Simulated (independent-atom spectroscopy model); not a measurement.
Calculated: specular X-ray reflectivity by Parratt recursion with Névot-Croce roughness and Henke factors; no beam divergence or background; θ is the grazing angle of incidence, not 2θ. Photon energy 8047.8 eV (λ = 1.5406 Å).

Q: A film of InP lies on Si (density 2.33 g/cm³, roughness 0.97 nm). What thickness, density and surface roughness give this curve?

| θ (°) | log₁₀ R |
| --- | --- |
| 0.08 | -0.02 |
| 0.11 | -0.03 |
| 0.14 | -0.04 |
| 0.17 | -0.06 |
| 0.2 | -0.08 |
| 0.23 | -0.11 |
| 0.26 | -0.19 |
| 0.29 | -0.48 |
| 0.32 | -1.16 |
| 0.35 | -1.09 |
| 0.38 | -1.34 |
| 0.41 | -1.87 |
| 0.44 | -1.85 |
| 0.47 | -1.76 |
| 0.5 | -1.97 |
| 0.53 | -2.39 |
| 0.56 | -2.44 |
| 0.59 | -2.29 |
| 0.62 | -2.35 |
| 0.65 | -2.64 |
| 0.68 | -2.90 |
| 0.71 | -2.80 |
| 0.74 | -2.71 |
| 0.77 | -2.82 |
| 0.8 | -3.09 |
| 0.83 | -3.23 |
| 0.86 | -3.12 |
| 0.89 | -3.08 |
| 0.92 | -3.20 |
| 0.95 | -3.41 |
| 0.98 | -3.50 |
| 1.01 | -3.42 |
| 1.04 | -3.39 |
| 1.07 | -3.50 |
| 1.1 | -3.67 |
| 1.13 | -3.73 |
| 1.16 | -3.68 |
| 1.19 | -3.67 |
| 1.22 | -3.76 |
| 1.25 | -3.89 |

A: The curve was made with thickness 28.6 nm, density 4.13 g/cm³ and roughness 0.18 nm. In a fit the fringe spacing fixes the thickness, the fringe contrast, and the critical angle where the film's is the higher one, the density, and the decay at high angle the roughness. Three successive clear minima on this grid, from 0.83° to 1.13°, give λ/(2Δsin θ) ≈ 29 nm without a refraction correction.
